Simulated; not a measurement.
According to PBE (plane waves, PAW), CoLi3Nb3O12Ti in the triclinic phase (P1; Pearson symbol aP20) relaxes to a = 5.141 Å, b = 5.536 Å, c = 8.963 Å, α = 73.9°, β = 89.9°, γ = 62.5°. Against the elements it lies at -2.42 eV/atom, with no fitted shifts.

It is gapped at this level: 0.52 eV (smallest direct gap 0.52 eV). The magnetic state found is ferromagnetic. The net moment is 0.15 μB per atom.

Bader charges are Co +1.30, Li +0.90, Nb +2.73 to +2.74, O -1.22 to -1.18, Ti +2.23 e.

The start of the workflow was typed in or built on a structure type; neither database checked (COD, Materials Project) lists it. Its standing as an ambient phase is unchecked. The cell was relaxed with PBE; its stability against distortions is not shown here. The final state is ferromagnetic, the only order run, not a proven ground state. No Hubbard U is applied. The references are the lowest solids computed at this level, not always the standard phases (solids in place of the gases). Spin–orbit coupling is left out wherever it is not named.

Potentials: the later of the program's two PAW sets.
